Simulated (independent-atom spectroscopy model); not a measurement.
Simulated for a thin specimen: atoms × partial cross section (first Born approximation, Dirac-Hartree-Slater continuum), single scattering, no white lines or giant resonances. Listed are K, p, d and f edges from 35 to 3200 eV; where a pair is split by more than 0.35 of the window only the lower edge is given, and overlap of windows is ignored. Conditions: 200 keV beam, collection semi-angle 20 mrad, window 100 eV.

Q: Which composition gives this spectrum?

```
edge (eV)  relative intensity
       47               100.0
      188                11.8
      639                 7.4
```

In this model the signal per atom, relative to the largest, is 1.00 for the peak at 47, 0.236 for the peak at 188.

A. MnB
B. MnB₂
C. Mn₂B
D. Mn₃B₄

A: C. Assignments: 47 Mn M2,3, 188 B K, 639 Mn L2,3. Intensity over signal per atom gives Mn 100.0/1.00 ≈ 100, B 11.8/0.236 ≈ 50, in the ratio 2 : 1.
